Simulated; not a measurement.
TiAs$_{4}$Si$_{2}$:
```yaml
crystal:
  lattice:
    - [3.67289, 0.00000, 0.00000]
    - [-1.83644, 3.18081, 0.00000]
    - [0.00000, 0.00000, 46.00000]
  atoms:
    - { symbol: As, position: [0.33333, 0.66667, 0.39535] }
    - { symbol: Si, position: [0.66667, 0.33333, 0.41834] }
    - { symbol: As, position: [0.66667, 0.33333, 0.46851] }
    - { symbol: Ti, position: [0.00000, 0.00000, 0.50000] }
    - { symbol: As, position: [0.33333, 0.66667, 0.53149] }
    - { symbol: Si, position: [0.33333, 0.66667, 0.58166] }
    - { symbol: As, position: [0.66667, 0.33333, 0.60465] }
```
Free-standing layer in the xy plane with vacuum along z and no interaction between images.

Relaxed with r²SCAN+D4.

### Question
All from r²SCAN+D4 in a plane-wave PAW code, unless another level is named. Give the electronic character.

### Answer
metallic.

### Question
And the work function?

### Answer
4.76 eV.

### Question
Next, the gap with spin–orbit coupling?

### Answer
none.

Space group P-3m1 (MA2Z4 (octahedral core, outer Z over the far inner Z)-type). The layer was typed in or built on a layer type; whether it exists free-standing was not checked. The cell was relaxed with r²SCAN+D4 under the symmetry of its start; whether a distortion lowers the energy is not shown. The run is not spin-polarised. Spin–orbit coupling is left out wherever it is not named.

Potentials: the later of the program's two PAW sets.
